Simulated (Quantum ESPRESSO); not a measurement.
**SiGe: field gradients at the nuclei**

```
GeSi
1.0
    3.90445     0.00000     0.00000
   -1.95223     3.38135     0.00000
    0.00000     0.00000     6.45078
Si Ge
2 2
Direct
  0.66667   0.33333   0.87461
  0.33333   0.66667   0.37461
  0.66667   0.33333   0.50039
  0.33333   0.66667   0.00039
```
Geometry: a computed entry of the Materials Project; it was not checked against measured cells. It is SiGe in P6₃mc; whether this form has been observed was not checked. Stability against distortions was not tested.

Convention: |Vzz| is the largest principal value, η_Q = (Vxx − Vyy)/Vzz, |C_Q| = |eQVzz/h|. Cores are frozen. Against all-electron runs on small test molecules, this scheme's |Vzz| missed by −6 % on Si. Ge had no test against all-electron runs.

Quadrupole moments taken as inputs (sizes, barn, from the tables of PySCF and pymatgen): ⁷³Ge 0.196.

What do the calculations give at each independent site (field gradients by PBE PAW (JTH datasets; density from pw.x of a modified build of Quantum ESPRESSO, gradients reconstructed from it by a script), 20 Ha, k-mesh 7×7×4 through Γ)?


```tsv
site	site symmetry	Vzz (a.u.)	η_Q	∣C_Q∣ (MHz)
Si (atoms 1, 2)	3m	0.045	0.00	–
Ge (atoms 3, 4)	3m	0.116	0.00	5.32 (⁷³Ge)
```
